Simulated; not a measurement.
Monolayer Mo2CH2O2 (M2XT2 MXene (hcp sites)-type, P-3m1 in the vacuum cell, 7 atoms) under equal strain ε along x and y, atoms relaxed, the unnamed program at the PBE level (PAW). Strained cells keep size and symmetry, so buckling is not allowed; words on stability below refer to the unstrained layer.

```csv
ε (%),tension xx (N/m)
-4,-13.04
-2,-5.39
0,0.00
2,4.84
4,?
```

### Question
Fit a parabola to the shown tensions by least squares and predict the withheld one.

### Answer
A parabola gives σ = 0.26 + 260.0ε + (-1756)ε² N/m, whose slope estimates C11 + C12. At ε = 0.04 that is 7.85 N/m. The run itself gave 9.46 N/m, so the tension does not follow this parabola beyond the fitted range.

The layer was typed in or built on a layer type; whether it exists free-standing was not checked. The PBE relaxation kept the symmetry of its start; its stability against distortions is not shown here. No spin polarisation was allowed. No Hubbard U is applied.

Potentials: the later of the program's two PAW sets.
